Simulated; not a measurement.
**⁹³Nb nuclear quadrupole resonance in Nb4O5**

Cell: a Materials Project structure (computed, not necessarily an observed phase).

Space group P4_2/nmc:1 (No. 137); a = 6.7156, c = 4.8418 Å.

| site | Wyckoff | site symmetry | x | y | z |
| --- | --- | --- | --- | --- | --- |
| Nb | 8g | .m. | 0.0000 | 0.2961 | 0.2957 |
| O9 | 8f | ..2 | 0.2864 | 0.2864 | 0.5000 |
| O11 | 2b | -4m2 | 0.0000 | 0.0000 | 0.5000 |

One atom of each set is listed.

Level of theory: DFT, r2SCAN, plane waves and PAW (field gradients read without the response of the frozen cores, which leaves them typically 4 to 6 % off), scalar-relativistic, 500 eV cutoff, Γ-centred 5×5×7 k-points, Fermi–Dirac smearing 0.05 eV.

⁹³Nb: I = 9/2, Q = -320.0 mb (year-2017 value). Static lattice, zero field.

Task: At which frequencies do the ⁹³Nb NQR lines lie?

Result: For I = 9/2 and η = 0 the lines are |C_Q|/24 times 1, 2, 3 and 4; η shifts the lowest up most.

```csv
site,atoms,V_zz (10²¹ V/m²),C_Q (MHz),η,line frequencies (MHz)
Nb,8,4.57,-35.4,0.12,"1.65, 2.90, 4.41, 5.89"
```

At this cell the r2SCAN pressure is -6 GPa, so with r2SCAN the cell would shrink if it were relaxed. The entry's cell may itself be off. The run finds no gap above 0.1 eV (a metal, or nearly one), so the gradients can move by 10 % or more with the k-mesh. Without spin–orbit coupling (the program notes it for Nb) the gradients can shift by some per cent, and by up to a factor of two, as the program warns. Semilocal functionals can leave a metal where correlation in the d or f shell opens a gap in the real compound, and that would change the values at and beside Nb.

Hardware: 1 thread of Intel Xeon Platinum 8259CL CPU @ 2.50GHz (Skylake/Cascade Lake) (x86_64; 16 cores open to the job, memory cap 3.0 GiB, no GPU), a shared host with a load of 0.3 a core. Wall time 83 s, CPU time 83 s, peak memory 1.1 GiB.
